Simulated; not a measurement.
Mg₂TeS, ordered on the zincblende lattice (P-4m2) with 4 atoms a cell, relaxed with r2SCAN: 4 runs in a plane-wave code, each a calculation of independent-particle optics. The symmetry is P-4m2 (No. 115, tetragonal); a = 4.300 Å, c = 6.008 Å in the conventional setting, 27.77 Å³ an atom. Around S lie 4 Mg at 2.51 Å; around Mg lie 2 S at 2.51 Å and 2 Te at 2.75 Å; around Te lie 4 Mg at 2.75 Å. Values at 0 K without nuclear motion; spin polarisation is off, and the phase may be a hypothetical one.

```xyz
4
Lattice="4.2997 0.0000 0.0000 0.0000 4.2997 0.0000 0.0000 0.0000 6.0079" Properties=species:S:1:pos:R:3 pbc="T T T"
S     0.0000    0.0000    0.0000
Mg    0.0000    2.1498    4.7195
Te    2.1498    2.1498    3.0040
Mg    2.1498    0.0000    1.2884
```

On meshes this coarse, single peaks can be features of the mesh. No local fields, no excitons; the zone sum runs over the cells of the mesh, and ε∞ includes the bands left out of the spectrum. Up to four peaks are listed, those above 15 % of the tallest and inside the complete range; the four can differ from row to row.

| functional | k mesh | broadening (eV) | scissors (eV) | range (eV) | direct gap on the mesh before scissors (eV) | ε∞ xx | ε∞ yy | ε∞ zz | complete up to (eV) | tallest peaks of mean ε₂ (eV) |
| --- | --- | --- | --- | --- | --- | --- | --- | --- | --- | --- |
| PBE | 6×6×4 | 0.1 | 0.00 | 0–13 | 1.80 | 5.38 | 5.38 | 5.56 | 5.6 | 4.60 5.35 |
| r2SCAN | 6×6×4 | 0.1 | 0.00 | 0–13 | 2.29 | 4.74 | 4.74 | 4.89 | 6.1 | 5.20 5.95 |
| LDA | 6×6×4 | 0.1 | 0.00 | 0–13 | 1.61 | 5.65 | 5.65 | 5.85 | 5.4 | 4.45 5.20 |
| PBE | 6×6×4 | 0.1 | 0.80 (to HSE06) | 0–13 | 1.80 | 4.85 | 4.85 | 4.98 | 6.4 | 5.40 6.15 |

The fundamental gap is indirect (1.72 eV with PBE on 6×6×4); the table holds the direct one. The two differ by only 0.08 eV.

No spin-orbit coupling is included; it can move band edges with weight on the heavy atoms by tenths of an eV.

Timing: 4 timed runs behind this (inputs of 4 atoms) took 31 to 66 s of wall time each, on 4 threads of Arm Neoverse N1. Launch command: `dft run input.yaml --threads 4 --pin off --max-ram 3686MiB --backend cpu --events-out ev --progress --plain --runs-dir out`. The hosts were shared with other jobs. The program was a development build.
